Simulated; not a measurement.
CaNbO2F:
Space group P4/mmm (No. 123); a = b = 4.019 Å, c = 4.156 Å, α = β = γ = 90.00°

```
atom  site  symmetry       x       y       z
----  ----  --------  ------  ------  ------
Ca      1d     4/mmm  0.5000  0.5000  0.5000
Nb      1a     4/mmm  0.0000  0.0000  0.0000
O       2f      mmm.  0.0000  0.5000  0.0000
F       1b     4/mmm  0.0000  0.0000  0.5000
```

Relaxed at zero pressure with the unnamed program at the PBEsol level (PAW).

Problem. The volume is raised by 6 % and shape and atoms relax at that volume. What pressure results, and how do the axes share the change?

Solution. -7.1 GPa; a 1.3 %, b 1.3 %, c 3.2 %; the energy rises by 19 meV/atom.

The new structure:
Space group P4/mmm (No. 123); a = b = 4.073 Å, c = 4.289 Å, α = β = γ = 90.00°

```
atom  site  symmetry       x       y       z
----  ----  --------  ------  ------  ------
Ca      1d     4/mmm  0.5000  0.5000  0.5000
Nb      1a     4/mmm  0.0000  0.0000  0.0000
O       2f      mmm.  0.0000  0.5000  0.0000
F       1b     4/mmm  0.0000  0.0000  0.5000
```

The phase is kept; no other phase was compared at this pressure.

The start of the workflow was typed in or built on a structure type; neither database checked (COD, Materials Project) lists it. Whether it is the stable phase at ambient conditions was not checked. Symmetry was held in the PBEsol relaxation. At this level the phase is dynamically unstable (imaginary phonons). The workflow began spin-polarised and lost its moments. The cell computed holds one magnetic atom, so no antiferromagnetic order was within reach.

Potentials: the earlier of the program's two PAW sets. The files were generated under PBE; for other functionals the program regenerates the frozen cores, and for LDA and PBEsol the local potential too.
